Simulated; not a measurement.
ReTe2:
```yaml
crystal:
  lattice:
    - [1.69287, 0.97738, 6.90534]
    - [-1.69287, 0.97738, 6.90534]
    - [0.00000, -1.95476, 6.90534]
  atoms:
    - { symbol: Re, position: [0.00000, 0.00000, 0.00000] }
    - { symbol: Te, position: [0.24218, 0.24218, 0.24218] }
    - { symbol: Te, position: [0.75782, 0.75782, 0.75782] }
```

Relaxed with PBE+D3(BJ). Special points in fractions of this cell's reciprocal vectors: Γ (0.000, 0.000, 0.000); T (0.500, 0.500, 0.500); H2 (0.820, 0.180, 0.500); H0 (0.500, -0.180, 0.180); L (0.500, 0.000, 0.000); S0 (0.340, -0.340, 0.000); S2 (0.660, 0.000, 0.340); F (0.500, 0.000, 0.500).

Question: List the band energies nearest the Fermi level at these points for PBE+D3(BJ) in a plane-wave PAW code.

Answer: In eV from the Fermi level; about four levels below and three above (degenerate sets whole), none deeper than 8.9 eV; points with the same levels are listed once.

```json
[
 {"k": "Γ", "below": "-2.80 -1.60 -1.44 -1.44", "above": "1.64 1.64 3.34 3.34"},
 {"k": "T", "below": "-3.00 -3.00 -1.53 -1.44 -1.44", "above": "1.33 1.33 3.69 3.69"},
 {"k": "H2", "below": "-3.73 -3.49 -1.02 -0.25", "above": "0.06 1.88 1.91"},
 {"k": "L", "below": "-3.56 -2.93 -2.82 -0.66", "above": "0.38 0.65 1.73"},
 {"k": "S0", "below": "-3.84 -3.47 -1.01 -0.22", "above": "0.03 1.64 2.10"},
 {"k": "F", "below": "-3.43 -3.13 -3.02 -1.19", "above": "0.27 0.38 1.92"}
]
```

Space group R-3m. A made-up cell: these elements were put on the sites of a structure type; neither database checked (COD, Materials Project) lists it. Whether it is the stable phase at ambient conditions was not checked. The cell was relaxed with PBE+D3(BJ) under the symmetry of its start; its stability against distortions is not shown here. The run is not spin-polarised. With an odd number of electrons in the cell and no spin polarisation, the count alone makes it a metal. Spin–orbit coupling is left out wherever it is not named.

Potentials: the earlier of the program's two PAW sets.
